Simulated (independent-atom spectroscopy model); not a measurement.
# Simulated characterisation of EuZnAu

Density 10.289 g/cm³ (from a DFT-relaxed cell); formula mass 415 g/mol; mass fractions Eu 36.7 %, Zn 15.8 %, Au 47.6 %.

**Photoelectron survey.** Simulated survey. Each area is atoms × Dirac-Hartree-Slater cross section × dipole angular factor (unpolarised light) × TPP-2M mean free path, with flat transmission and tabulated elemental binding energies, so there are no chemical shifts. The TPP-2M gap parameter is set to 0, which shortens the paths if the solid is an insulator. At this photon energy non-dipole terms are ignored and TPP-2M is extrapolated. Listed are full shells bound by more than 14 eV, with kinetic energy above 150 eV and area above 1 % of the strongest (a doublet is listed only if both partners pass the cuts on binding and kinetic energy, and then whole if its stronger partner passes 1 %); Auger lines and the 2s levels of N, O and F are left out, and shallow levels are bands in real solids.

Conditions: photon energy 5414.7 eV, 60° between source and analyser.

```
binding energy (eV)  assignment  relative intensity
               22.0       Eu 5p                 2.9
               32.0       Eu 5s                 1.3
               57.2    Au 5p3/2                 4.9
               74.2    Au 5p1/2                 2.8
               83.9    Au 4f7/2                 4.5
               87.6    Au 4f5/2                 3.7
               88.6    Zn 3p3/2                 2.5
               91.4    Zn 3p1/2                 1.4
              107.2       Au 5s                 2.6
              127.7    Eu 4d5/2                 7.8
              133.0    Eu 4d3/2                 5.7
              139.8       Zn 3s                 3.6
              257.0    Eu 4p3/2                13.2
              284.0    Eu 4p1/2                 7.3
              335.1    Au 4d5/2                26.1
              353.2    Au 4d3/2                19.5
              360.0       Eu 4s                 7.0
              546.3    Au 4p3/2                27.0
              642.7    Au 4p1/2                14.0
              762.1       Au 4s                11.3
             1021.8    Zn 2p3/2                17.4
             1044.9    Zn 2p1/2                 9.3
             1127.5    Eu 3d5/2                36.9
             1158.6    Eu 3d3/2                26.8
             1196.2       Zn 2s                20.1
             1481.0    Eu 3p3/2                49.7
             1614.0    Eu 3p1/2                26.4
             1800.0       Eu 3s                21.2
             2206.0    Au 3d5/2               100.0
             2291.0    Au 3d3/2                72.6
             2743.0    Au 3p3/2                69.6
             3148.0    Au 3p1/2                30.0
             3425.0       Au 3s                19.1
```

**Electron mean free paths.** Calculated: TPP-2M for λ, Dirac partial waves of free atoms for elastic scattering, and the effective attenuation length L = λ(1 − 0.738 ω), ω being the single-scattering albedo. The TPP-2M gap parameter is set to 0, which shortens the paths if the solid is an insulator. Both formulas are extrapolated above 2 keV.

TPP-2M valence count per formula unit: 31; free-electron plasmon energy 25.3 eV.

```tsv
energy (eV)	inelastic λ (nm)	elastic (nm)	transport (nm)	albedo	attenuation length (nm)
119	0.467	0.310	1.46	0.243	0.384
200	0.567	0.389	1.71	0.249	0.463
300	0.704	0.487	1.84	0.277	0.560
500	0.971	0.645	2.28	0.298	0.757
700	1.22	0.765	2.88	0.298	0.955
1200	1.82	0.999	4.76	0.276	1.45
5000	5.63	2.12	27.4	0.170	4.92
5960	6.51	2.35	35.2	0.156	5.76
```
